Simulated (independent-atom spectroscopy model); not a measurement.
# Ion backscattering of Ba₂CdSe₃

Material: Ba₂CdSe₃, density 5.383 g/cm³ (from a DFT-relaxed cell). Calculated for a thin film: kinematic factor at the mean atomic weight, Rutherford cross section in the laboratory frame with L'Ecuyer screening, area = atoms × cross section. Energy loss, isotope splitting and nuclear resonances are left out, resolution is ideal, and atoms about as light as the ion give no peak.

Conditions: 2 MeV ⁴He ions, scattering angle 170°.

```
energy (keV)  assignment  relative intensity  kinematic factor  cross section (b/sr)
        1635          Se                55.4            0.8176                  1.50
        1736          Cd                36.8            0.8681                  3.00
        1781          Ba               100.0            0.8907                  4.08
```

Q: How do the shares of the listed intensity compare with the atomic fractions?

A: Ba: 52.0 % of the intensity, 33.3 % of the atoms; Se: 28.8 % of the intensity, 50.0 % of the atoms; Cd: 19.1 % of the intensity, 16.7 % of the atoms. The Rutherford cross section grows roughly as Z².
